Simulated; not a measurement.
An input:

Input:
```yaml
crystal:
  lattice:
    - [-1.5923629079, 1.5923629079, 4.9917580629]
    - [1.5923629079, -1.5923629079, 4.9917580629]
    - [1.5923629079, 1.5923629079, -4.9917580629]
  atoms:
    - { symbol: Mg, position: [0.6436785658, 0.6436785658, 0.0] }
    - { symbol: Mg, position: [0.3563214342, 0.3563214342, 0.0] }
    - { symbol: Rh, position: [0.0, 0.0, 0.0] }
kpoints:
  mp_grid: { grid: [18, 18, 18] }
  band_path:
    path:
      - [[0.0, 0.0, 0.0], [0.0, 0.0, 0.5], [0.25, 0.25, 0.25], [0.0, 0.5, 0.0], [0.0, 0.0, 0.0], [0.5, 0.5, -0.5], [0.2754399971, 0.7245600029, -0.2754399971]]  # Γ-X-P-N-Γ-M-S
      - [[-0.2754399971, 0.2754399971, 0.2754399971], [0.0, 0.0, 0.0]]  # S_0-Γ
      - [[0.0, 0.0, 0.5], [-0.0508799942, 0.0508799942, 0.5]]  # X-R
      - [[0.5, 0.5, -0.0508799942], [0.5, 0.5, -0.5]]  # G-M
    npoints: 12
hamiltonian:
  xc: r2scan
  pseudopotentials: { kind: paw }
scf:
  n_extra_bands: 8
  convergence: { dr2_threshold: 0.0000000001 }
  occupations: { method: gaussian, width: 0.1 }
checkpoint: { write: metal.run }
output:
  forces: true
  stress: true
  eigenvalues: true
  cutoff_correction: 700 eV
  dos:
    e_range: [-15.0, 12.0]
    de: 0.05
    nscf_kmesh: { grid: [27, 27, 27] }
    projected: { site_lists: { cell: [Mg, Rh] } }
```

Question: How many symmetry operations and irreducible k-points will the run report?

Answer: 16 operations, 480 of 5832 k-points.

Question: With a cutoff of 500 eV, how many plane waves at Γ?

Answer: 1259.

It took very roughly 3 core-minutes on shared server cores.

Space group I4/mmm (MoSi2 or CaC2 type). The workflow started from a Materials Project entry (that database holds measured and hypothetical structures alike); the Crystallography Open Database copy checked does not list it. Whether it is the stable phase at ambient conditions was not checked. The r²SCAN relaxation kept the symmetry of its start; its stability against distortions is not shown here. The run is not spin-polarised.

Potentials: the later of the program's two PAW sets.

The program is a plane-wave DFT code.
